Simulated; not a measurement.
TaS$_{2}$ (CdI2 type)

```xyz
3
Lattice="3.3664 0.0000 0.0000 -1.6832 2.9154 0.0000 0.0000 0.0000 5.9543" Properties=species:S:1:pos:R:3 pbc="T T T"
Ta     0.0000     0.0000     0.0000
S      0.0000     1.9436     1.5190
S      1.6832     0.9718     4.4353
```

This relaxed cell (volume V₀) is scaled evenly in all directions, its shape held. The atoms relax within the cell's symmetry.

Computed with r2SCAN+rVV10 (plane waves to 500 eV, PAW, scalar-relativistic). k mesh 16×16×8 (Γ-centred), Fermi-Dirac smearing 0.05 eV. Energies are smeared free energies. Compression counts positive. With the shape held, the modulus is that of even scaling; a crystal free to change shape is softer. Spin-orbit coupling is left out, though Ta is heavy. TaS2 is run without spin polarisation. TaS2 was relaxed with its symmetry unable to fall. The zero of ΔE is the relaxed starting cell. The last digit holds for this mesh only.

| V (Å³/atom) | ΔE (meV/atom) |
|---|---|
| 18.311 | 14.2 |
| 18.603 | withheld |
| 18.895 | 3.4 |
| 19.188 | 0.8 |
| 19.480 | 0.0 |
| 19.772 | 0.8 |
| 20.064 | 3.0 |
| 20.356 | 6.7 |
| 20.649 | 11.5 |

**Question.** Fit a third-order Birch-Murnaghan form (E₀, V₀, B₀, B₀′ free) to the given rows and predict ΔE at V = 18.603.

**Answer.** Least squares on the 8 given rows: ΔE = E₀ + (9V₀B₀/16)·y²·[2 + (B₀′ − 4)y], y = (V₀/V)^(2/3) − 1, with V₀ = 19.479 Å³/atom, B₀ = 58.22 GPa (160.2 GPa = 1 eV/Å³; the term in eV is multiplied by 1000), B₀′ = 4.29, E₀ = 0.01 meV/atom; root-mean-square residual 0.03 meV/atom. At 18.603 the fit gives 7.8 meV/atom; the calculation gives 7.8 meV/atom, the same to the digits shown. For the pressure the fit gives 3.0 GPa against the computed 3.0 GPa.

(Under strain, the slope of the energy per volume gives the stress and its curvature an elastic modulus.)
